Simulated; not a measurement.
MgMnO$_{3}$:
```yaml
crystal:
  lattice:
    - [2.46555, 1.42349, 4.56887]
    - [-2.46555, 1.42349, 4.56887]
    - [0.00000, -2.84698, 4.56887]
  atoms:
    - { symbol: Mg, position: [0.14088, 0.14088, 0.14088] }
    - { symbol: Mg, position: [0.85912, 0.85912, 0.85912] }
    - { symbol: Mn, position: [0.34205, 0.34205, 0.34205] }
    - { symbol: Mn, position: [0.65795, 0.65795, 0.65795] }
    - { symbol: O, position: [0.06027, 0.71984, 0.45280] }
    - { symbol: O, position: [0.93973, 0.28016, 0.54720] }
    - { symbol: O, position: [0.45280, 0.06027, 0.71984] }
    - { symbol: O, position: [0.54720, 0.93973, 0.28016] }
    - { symbol: O, position: [0.71984, 0.45280, 0.06027] }
    - { symbol: O, position: [0.28016, 0.54720, 0.93973] }
```

Relaxed with r²SCAN. The run started spin-polarised and ended ferromagnetic, with about 2.8 μB on each Mn.

Task: Tabulate the valence density and the electron localisation function along the shortest Mg–O contact (2.01 Å), DFT-r²SCAN with PAW potentials.

Result: 

```tsv
distance from Mg (Å)	density (e/Å³)	ELF
0.20	23.52	0.25
0.30	16.10	0.34
0.40	9.26	0.41
0.50	4.38	0.41
0.60	1.70	0.29
0.70	0.62	0.13
0.80	0.34	0.07
0.90	0.32	0.10
1.00	0.40	0.34
1.10	0.57	0.67
1.20	0.85	0.82
1.30	1.29	0.86
1.40	2.04	0.86
1.50	3.18	0.84
1.60	4.59	0.77
1.70	5.96	0.64
1.81	6.96	0.46
```

The density is the valence pseudo-density with augmentation charge, so density and ELF within about 1 Å of a nucleus are not all-electron values.

Space group R-3. The workflow started from a Materials Project entry (that database holds measured and hypothetical structures alike); the Crystallography Open Database copy checked does not list it. Whether it is the stable phase at ambient conditions was not checked. Symmetry was held in the r²SCAN relaxation; whether a distortion lowers the energy is not shown. The final state is ferromagnetic, chosen from 4 collinear starts compared on coarse meshes (two antiferromagnetic orders came out marginally lower; this counted as a tie, which went to the first start), not a proven ground state. Other orbital occupations within this spin state were not tried. No Hubbard U is applied.

Potentials: the later of the program's two PAW sets.
